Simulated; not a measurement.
Ca3PN (anti-perovskite)

```
Ca3PN
1.0
    4.69929     0.00000     0.00000
    0.00000     4.69929     0.00000
    0.00000     0.00000     4.69929
Ca P N
3 1 1
Direct
  0.50000   0.00000   0.50000
  0.00000   0.50000   0.50000
  0.50000   0.50000   0.00000
  0.00000   0.00000   0.00000
  0.50000   0.50000   0.50000
```

The slice is a {100} plane (indices of the conventional cell) through the point (0.500, 0.000, 0.500) (fractional), spanned by u = [100] and v = [010] in vectors of this cell: u (4.70 Å) and v (4.70 Å, at 90° to u). It covers one period; positions are fractions (u, v).

Method: r2SCAN (plane waves to 500 eV, PAW, scalar-relativistic). k mesh 7×7×7. Inside the PAW spheres the values are not all-electron values, and peaks at nuclei hang on which shells count as valence. Ca3PN was relaxed with its symmetry unable to fall.

Three fields on this plane, each scaled to ten steps between its own extremes (0 low, 9 high; the total valence density on a logarithmic scale, the potential cut 8 eV below its top; x marks points blanked near nuclei; v = 0 in the bottom row):

Map A
```
|xxxxxxx8420000000000000248xxxxxx|
|xxxxxxx7420000000000000247xxxxxx|
|xxxxxxx6310000000000000136xxxxxx|
|xxxxxx752100000000000001257xxxxx|
|xxxxx86320000000000000002368xxxx|
|xxxx8643100000000000000013468xxx|
|99986543210011222221100123456899|
|98876543221223445443221223456788|
|99987654333356788876533334567899|
|xxxx986544467xxxxxxx764445689xxx|
|xxxxx9865568xxxxxxxxx8655689xxxx|
|xxxxxx97668xxxxxxxxxxx86679xxxxx|
|xxxxxxx878xxxxxxxxxxxxx878xxxxxx|
|xxxxxxx989xxxxxxxxxxxxx989xxxxxx|
|xxxxxxx989xxxxxxxxxxxxx989xxxxxx|
|xxxxxxx999xxxxxxxxxxxxx999xxxxxx|
|xxxxxxx989xxxxxxxxxxxxx989xxxxxx|
|xxxxxxx989xxxxxxxxxxxxx989xxxxxx|
|xxxxxxx878xxxxxxxxxxxxx878xxxxxx|
|xxxxxx97668xxxxxxxxxxx86679xxxxx|
|xxxxx9865568xxxxxxxxx8655689xxxx|
|xxxx986544467xxxxxxx764445689xxx|
|99987654333356788876533334567899|
|98876543221223445443221223456788|
|99986543210011222221100123456899|
|xxxx8643100000000000000013468xxx|
|xxxxx86320000000000000002368xxxx|
|xxxxxx752100000000000001257xxxxx|
|xxxxxxx6310000000000000136xxxxxx|
|xxxxxxx7420000000000000247xxxxxx|
|xxxxxxx8420000000000000248xxxxxx|
|xxxxxxx8520000000000000258xxxxxx|
```

Map B
```
|xxxxxxx4100001111111000014xxxxxx|
|xxxxxxx3000000111110000003xxxxxx|
|xxxxxxx2000000011100000002xxxxxx|
|xxxxxx300000000000000000003xxxxx|
|xxxxx31000000000000000000013xxxx|
|xxxx1000000000000000000000001xxx|
|11110000000000000000000000000111|
|11111111100000011100000011111111|
|55555543100002345432000013455555|
|xxxx987410013xxxxxxx310014789xxx|
|xxxxx9851003xxxxxxxxx3001589xxxx|
|xxxxxx95101xxxxxxxxxxx10159xxxxx|
|xxxxxxx511xxxxxxxxxxxxx115xxxxxx|
|xxxxxxx511xxxxxxxxxxxxx115xxxxxx|
|xxxxxxx511xxxxxxxxxxxxx115xxxxxx|
|xxxxxxx511xxxxxxxxxxxxx115xxxxxx|
|xxxxxxx511xxxxxxxxxxxxx115xxxxxx|
|xxxxxxx511xxxxxxxxxxxxx115xxxxxx|
|xxxxxxx511xxxxxxxxxxxxx115xxxxxx|
|xxxxxx95101xxxxxxxxxxx10159xxxxx|
|xxxxx9851003xxxxxxxxx3001589xxxx|
|xxxx987410013xxxxxxx310014789xxx|
|55555543100002345432000013455555|
|11111111100000011100000011111111|
|11110000000000000000000000000111|
|xxxx1000000000000000000000001xxx|
|xxxxx31000000000000000000013xxxx|
|xxxxxx300000000000000000003xxxxx|
|xxxxxxx2000000011100000002xxxxxx|
|xxxxxxx3000000111110000003xxxxxx|
|xxxxxxx4100001111111000014xxxxxx|
|xxxxxxx5100001111111000015xxxxxx|
```

Map C
```
|xxxxxxx0146789999999876410xxxxxx|
|xxxxxxx0246788999998876420xxxxxx|
|xxxxxxx0246788899988876420xxxxxx|
|xxxxxx013567788888887765310xxxxx|
|xxxxx01345677777777777654310xxxx|
|xxxx0134566666666666666654310xxx|
|00023456666554444444556666543200|
|44556677665432211122345667766554|
|66778887764310000000134677888776|
|xxxx999875310xxxxxxx013578999xxx|
|xxxxx9986410xxxxxxxxx0146899xxxx|
|xxxxxx98630xxxxxxxxxxx03689xxxxx|
|xxxxxxx752xxxxxxxxxxxxx257xxxxxx|
|xxxxxxx750xxxxxxxxxxxxx057xxxxxx|
|xxxxxxx640xxxxxxxxxxxxx046xxxxxx|
|xxxxxxx640xxxxxxxxxxxxx046xxxxxx|
|xxxxxxx640xxxxxxxxxxxxx046xxxxxx|
|xxxxxxx750xxxxxxxxxxxxx057xxxxxx|
|xxxxxxx752xxxxxxxxxxxxx257xxxxxx|
|xxxxxx98630xxxxxxxxxxx03689xxxxx|
|xxxxx9986410xxxxxxxxx0146899xxxx|
|xxxx999875310xxxxxxx013578999xxx|
|66778887764310000000134677888776|
|44556677665432211122345667766554|
|00023456666554444444556666543200|
|xxxx0134566666666666666654310xxx|
|xxxxx01345677777777777654310xxxx|
|xxxxxx013567788888887765310xxxxx|
|xxxxxxx0246788899988876420xxxxxx|
|xxxxxxx0246788999998876420xxxxxx|
|xxxxxxx0146789999999876410xxxxxx|
|xxxxxxx0146789999999876410xxxxxx|
```

Assign the maps to these fields: electron localisation function (ELF); valence electron density; electrostatic potential energy of an electron, from the cell's mean.

A is the valence electron density; B is the electron localisation function (ELF); C is the electrostatic potential energy of an electron, from the cell's mean.
